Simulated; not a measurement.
HfO$_{2}$ in space group P4_2/nmc (No. 137; Hf on 2a, O on 4d) at seven volumes, PBE (plane waves, PAW), shape and atoms relaxed at each. One row is withheld.

```csv
V (Å³/atom),P (GPa),gap on the k-mesh (eV)
10.373,20.92,4.54
10.715,12.53,4.61
11.057,5.63,4.68
11.399,-0.01,4.68
11.741,?,?
12.083,-8.05,4.70
12.425,-10.75,4.72
```

Task: Fit the shown pressures and predict the withheld one.

Result: P = (3/2)B₀(x^(7/2) − x^(5/2))[1 + (3/4)(B′ − 4)(x − 1)] with x = (V₀/V)^(2/3). Least squares on the six rows gives V₀ = 11.402 Å³/atom, B₀ = 165 GPa, B′ = 6.27. At V = 11.741, x = 0.9807 and P = -4.41 GPa. The run itself gave -4.51 GPa.

Task: Do the same for the gap.

Result: A parabola in y = ln(V/V₀) gives E_g = 4.69 + (0.8)y + (-7)y² eV; at y = 0.0293 that is 4.71 eV. The run gave 4.68 eV.

This is a known high-temperature phase of the composition, computed here at zero temperature and at the pressures in the table. The PBE relaxation kept the symmetry of its start; whether a distortion lowers the energy is not shown. No spin polarisation was allowed. Spin–orbit coupling is left out wherever it is not named.

Potentials: the later of the program's two PAW sets.
